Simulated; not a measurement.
Input:

Input:
```yaml
crystal:
  lattice:
    - [1.6979136509, -2.15831481, 0.0]
    - [1.6979136509, 2.15831481, 0.0]
    - [0.0, 0.0, 9.2088666956]
  atoms:
    - { symbol: Nb, position: [0.5, 0.5, 0.7519253839] }
    - { symbol: Nb, position: [0.5, 0.5, 0.2480746161] }
    - { symbol: Nb, position: [0.0, 0.0, 0.5] }
    - { symbol: Au, position: [0.0, 0.0, 0.0] }
kpoints:
  mp_grid: { grid: [15, 15, 5] }
basis: { xc_grid: 2 }
hamiltonian:
  xc: lda
  pseudopotentials: { kind: paw }
scf:
  occupations: { method: gaussian, width: 0.1 }
relax:
  f_tol: 0.002
  max_steps: 60
  cell: { stress_tol: 0.015 }
output: { eigenvalues: true }
```

Output (shortened):

```
Pseudopotential: Nb, paw, valence charge 13
Pseudopotential: Au, paw, valence charge 19
Functional definition: SPW92
Crystal: 4 atoms, lattice volume = 67.494 Å³
Basis set: ecut = 420 eV, 1321 PW (Γ), exchange–correlation on 40×40×128 points (8 copies of the dense FFT grid, shifted against one another)
Bands: 35, of which v1, the nominal top of the filled ones, is band 29 counted from 1 (28 counted from 0)
Symmetry: 8 space group operations
Space group: Cmmm (ITA 65), of the structure as read, at distance tolerance 4.1e-5 Å
k-points: 192 of 1125
SCF 1 converged in 7 iterations: F = -26193.210164 eV  dr2 = 1.19e-8
relax step   1: F+E_penalty+E_count = -26193.21016403 eV  Δ(F+E_penalty+E_count) = +0.000e0 eV  max|allowed force component| = 2.553e-2 eV/Å  Δτ_max = 0.0000 Å  P = +0.063 GPa  Ω = 67.494 Å³  (7 SCF iters, dr2 threshold 1.00e-7 eV, accepted)
Crystal: 4 atoms, lattice volume = 67.468 Å³
Basis set: ecut = 420 eV, 1329 PW (Γ), exchange–correlation on 40×40×128 points (8 copies of the dense FFT grid, shifted against one another)
SCF 2 converged in 6 iterations: F = -26193.209054 eV  dr2 = 6.59e-8
relax step   2: F+E_penalty+E_count = -26193.20905363 eV  Δ(F+E_penalty+E_count) = +1.110e-3 eV  max|allowed force component| = 1.320e-1 eV/Å  Δτ_max = 0.0094 Å  P = +0.240 GPa  Ω = 67.468 Å³  energy of the carried Pulay correction = +4.060e-6 eV  (6 SCF …
Crystal: 4 atoms, lattice volume = 67.503 Å³
SCF 3 converged in 10 iterations: F = -26193.210909 eV  dr2 = 1.77e-13
relax step   3: F+E_penalty+E_count = -26193.21090853 eV  Δ(F+E_penalty+E_count) = -7.445e-4 eV  max|allowed force component| = 8.827e-3 eV/Å  Δτ_max = 0.0012 Å  P = +0.076 GPa  Ω = 67.503 Å³  energy of the carried Pulay correction = -1.344e-6 eV  (10 SCF iters, accepted)
Crystal: 4 atoms, lattice volume = 67.524 Å³
SCF 4 converged in 6 iterations: F = -26193.210932 eV  dr2 = 1.62e-9
relax step   4: F+E_penalty+E_count = -26193.21093184 eV  Δ(F+E_penalty+E_count) = -2.331e-5 eV  max|allowed force component| = 2.714e-3 eV/Å  Δτ_max = 0.0008 Å  P = +0.019 GPa  Ω = 67.524 Å³  energy of the carried Pulay correction = -4.550e-6 eV  (6 SCF …
Crystal: 4 atoms, lattice volume = 67.531 Å³
SCF 5 converged in 6 iterations: F = -26193.210932 eV  dr2 = 4.59e-11
relax step   5: F+E_penalty+E_count = -26193.21093227 eV  Δ(F+E_penalty+E_count) = -4.375e-7 eV  max|allowed force component| = 3.472e-4 eV/Å  Δτ_max = 0.0003 Å  P = -0.003 GPa  Ω = 67.531 Å³  energy of the carried Pulay correction = -5.708e-6 eV  (6 SCF …
Crystal: 4 atoms, lattice volume = 67.531 Å³
SCF 6 converged in 9 iterations: F = -26193.210939 eV  dr2 = 2.32e-16
relax step   6: F+E_penalty+E_count = -26193.21093950 eV  Δ(F+E_penalty+E_count) = -7.224e-6 eV  max|allowed force component| = 3.473e-4 eV/Å  Δτ_max = 0.0000 Å  P = -0.003 GPa  Ω = 67.531 Å³  stress off target by 1.11e-2 GPa  SCF on the basis re-selected at …
SCF converged after 9 iterations
Stability not checked: this state was not tested for a lower state beside it, because too few of the mixer's solves of this state at the end of the SCF gave a …
Free energy (F): -26193.210939 eV
Harris-Foulkes:  -26193.210939 eV  (|F-HF|=7.28e-12)
Internal energy: -26193.195937 eV  (E = F + TS)
E sigma→0 (E₀):  -26193.203438 eV
Entropy (-TS):   -0.015003 eV (-3.751 meV/atom)
Fermi energy:    19.631043 eV
--- Per-component energies (eV) ---
  E_band       = -382.582056
  E_kinetic    = 1796.712649
  E_local      = -4210.460968  (includes V_loc(G=0)·N_el)
  E_nonlocal   = 452.996676
  E_hartree    = 1597.315745
  E_xc         = -753.533857
  E_vxc        = -917.541417  (∫ρ·V_xc dr)
  E_paw        = -18317.935225  (= ΣΔE_a)
  E_vpaw       = -698.921779  (= ΣTr[D̂ρ^β])
  E_aug_tail   = 0.001294  (compensation charges beyond the density's cutoff)
  E_ewald      = -6760.092050
  E_core_change = 1.799801  (= ΣΔE_core)
  E_smearing   = -0.015003  (= −TS)
  E_closure    =  0.000000  (closes the sum)
  Σ components = -26193.210939   (vs F -26193.210939, Δ=0.00e0)
--- Forces (eV/Å), atoms counted from 1 ---
  atom   1  Nb     0.00000000     0.00000000     0.00034726
  atom   2  Nb     0.00000000     0.00000000    -0.00034726
  atom   3  Nb     0.00000000     0.00000000     0.00000000
  atom   4  Au     0.00000000     0.00000000     0.00000000
  max |Σ_I F_I| component: 0.0 eV/Å
--- Stress (GPa, compression-positive) ---
        0.000567       0.000000       0.000000
        0.000000      -0.011097       0.000000
        0.000000       0.000000       0.000712
  P = ⅓ Tr σ = -0.0033 GPa (-0.033 kbar)
--- Band table (eV; the first three rows and the last of 192) ---
  k-point 0: bands = ["-86.9070", "-38.2396", "-38.1145", "-38.0768", "-34.8859", "-34.8609", "-34.4684", "-11.4307", "-11.1040", "-10.4412", "-10.3900", "-10.3556", "-10.1379", "-10.1334", "-9.9658", "-9.7746", "10.6171", "12.8228", "13.0799", "14.9259", …
  k-point 1: bands = ["-86.9070", "-38.2396", "-38.1145", "-38.0768", "-34.8849", "-34.8619", "-34.4683", "-11.4344", "-11.0982", "-10.4417", "-10.3893", "-10.3578", "-10.1378", "-10.1334", "-9.9659", "-9.7746", "10.6337", "12.8229", "13.1248", "14.4311", …
  k-point 2: bands = ["-86.9070", "-38.2396", "-38.1145", "-38.0768", "-34.8833", "-34.8636", "-34.4682", "-11.4402", "-11.0890", "-10.4426", "-10.3883", "-10.3613", "-10.1378", "-10.1334", "-9.9660", "-9.7746", "10.6614", "12.8230", "13.2348", "13.9911", …
  k-point 191: bands = ["-86.8908", "-38.3055", "-38.2442", "-38.2019", "-34.5456", "-34.5402", "-34.1597", "-11.6405", "-11.5699", "-11.2544", "-11.1714", "-11.1489", "-10.9003", "-10.7707", "-10.7230", "-10.2743", "12.3929", "13.1022", "13.8691", "14.0141", …
--- Relaxed structure (5 steps of the walk, 4 accepted, 1 SCFs on fresh bases) ---
  F+E_penalty+E_count = -26193.21093950 eV   max|allowed force component| = 3.473e-4 eV/Å   (the final SCF, on the basis selected at the relaxed cell)
  cell:  # Å, volume = 67.5311 Å³
    - [1.705363249871221, -2.157266744371309, 0.0]
    - [1.705363249871221, 2.157266744371309, 0.0]
    - [0.0, 0.0, 9.178100635958407]
  atoms:
    - { symbol: Nb, position: [0.5, 0.5, 0.7519148252049909] }
    - { symbol: Nb, position: [0.5, 0.5, 0.248085174795009] }
    - { symbol: Nb, position: [0.0, 0.0, 0.5] }
    - { symbol: Au, position: [0.0, 0.0, 0.0] }
```

Cost: very roughly 120 core-seconds on shared cores.

The workflow started from a Materials Project entry (that database holds measured and hypothetical structures alike); the Crystallography Open Database copy checked does not list it. COD files the formula under space group No. 223. With Nb and Au taken as one species the cell comes near the higher symmetry I4/mmm, though only at a loose tolerance, so it may be an ordered model of a mixed-site phase. Whether it is the stable phase at ambient conditions was not checked. The cell was relaxed with LDA under the symmetry of its start; its stability against distortions is not shown here. No spin polarisation was allowed. Scalar-relativistic: spin–orbit coupling is off unless named, which matters more the heavier the elements.

Potentials: the later of the program's two PAW sets.

The program is a plane-wave DFT code.
